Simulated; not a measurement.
How far is this BaH from the hull?

Theory: DFT PBE, scalar-relativistic, plane waves, PAW. Settings: cutoff 420 eV, Γ-centred meshes spaced at most about 0.3 Å⁻¹, and about 0.25 Å⁻¹ or finer for metals (2π included), Gaussian smearing. No spin polarisation.

Formation energies are uncorrected and refer to the elements' standard structures at the same level (H₂ as a molecule).

All energies are static (0 K, no zero-point motion). With hydrogen, zero-point motion can shift formation energies by some tens of meV/atom.

The competitors are the elements and 1 reference phase of this chemical system (from databases or known types: BaH2), relaxed at the same level; other known phases may be missing.

The candidate was reached from: random cell.

```
Ba H
1.0
     0.00000    2.90476    2.90476
     2.90476    0.00000    2.90476
     2.90476    2.90476    0.00000
Ba H
1 1
Direct
  0.00000 0.00000 0.00000
  0.50000 0.50000 0.50000
```

The lowest competing mixture at this composition:

| phase | space group | source | share of atoms | ΔE_f (eV/atom) |
| --- | --- | --- | --- | --- |
| Ba | - | element | 0.2500 | -0.0014 |
| BaH2 | Pnma (No. 62) | Materials Project | 0.7500 | -0.511 |

The lowest database cell of Ba (-0.0014) lies slightly below the reference, hence the non-zero entry.

Task: What are the hull's energy here, the candidate's formation energy and its margin?

Result: The hull lies at -0.384 eV/atom, the weighted sum of the last column. The candidate has -0.263 eV/atom, which is 121 meV/atom above it (120 meV/atom from unrounded values). The candidate matches no cell in the subsets of the Crystallography Open Database and the Materials Project at hand. It is metastable at best. Checks: no imaginary mode at Γ (other wave vectors untested). It has the rock salt type.
